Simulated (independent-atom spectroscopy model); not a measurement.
**Angle-resolved photoemission from 2.9 nm LiNbO₃ on SrTiO₃**

Model calculation of the angle-resolved photoelectron peak ratio of a uniform film on a substrate, with effective attenuation lengths from TPP-2M inelastic mean free paths (nominal band gaps) corrected for elastic scattering by the single-scattering albedo, Dirac-Hartree-Slater cross sections, magic-angle geometry in the dipole approximation. Angles are from the surface normal. Film LiNbO₃ (4.23 g/cm³) on SrTiO₃ (5.12 g/cm³), photon energy 9251.7 eV, peaks Nb 2p3/2 (film) and Ti 1s (substrate).

Attenuation lengths: 9.52 nm for the film peak in the film, 6.29 nm for the substrate peak in the film and 5.83 nm in the substrate.

The ratio is R = R∞·[1 − exp(−d/(L_f cos θ))]/exp(−d/(L_s cos θ)), with L_f and L_s the first two lengths and R∞ = 0.8387 the ratio of the bulk signals, which holds the third.

```tsv
emission angle (°)	film/substrate ratio
0	0.349
10	0.357
20	0.379
30	0.424
40	0.503
45	0.564
50	0.649
55	0.772
```
